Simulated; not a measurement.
A starting guess for Ga2Pt:

```yaml
crystal:
  lattice:
    - [0.00000, 2.95550, 2.95550]
    - [2.95550, 0.00000, 2.95550]
    - [2.95550, 2.95550, 0.00000]
  atoms:
    - { symbol: Pt, position: [0.00000, 0.00000, 0.00000] }
    - { symbol: Ga, position: [0.25000, 0.25000, 0.25000] }
    - { symbol: Ga, position: [0.75000, 0.75000, 0.75000] }
```

Q: What pressure does DFT-r²SCAN with PAW potentials find here?

A: 1.7 GPa.

Q: Cell and atoms are relaxed under the start's symmetry. What changes?

A: The volume grows by 1.2 % and the energy changes by -1 meV/atom; space group Fm-3m. Structure at the end of this first relaxation, on a coarse k-mesh:
```yaml
crystal:
  lattice:
    - [0.00000, 2.96728, 2.96728]
    - [2.96728, 0.00000, 2.96728]
    - [2.96728, 2.96728, 0.00000]
  atoms:
    - { symbol: Pt, position: [0.00000, 0.00000, 0.00000] }
    - { symbol: Ga, position: [0.25000, 0.25000, 0.25000] }
    - { symbol: Ga, position: [0.75000, 0.75000, 0.75000] }
```

The workflow started from an entry of the Crystallography Open Database (COD). Its standing as an ambient phase is unchecked. The r²SCAN relaxation kept the symmetry of its start; its stability against distortions is not shown here. No spin polarisation was allowed. Spin–orbit coupling is left out wherever it is not named.

Potentials: the later of the program's two PAW sets.
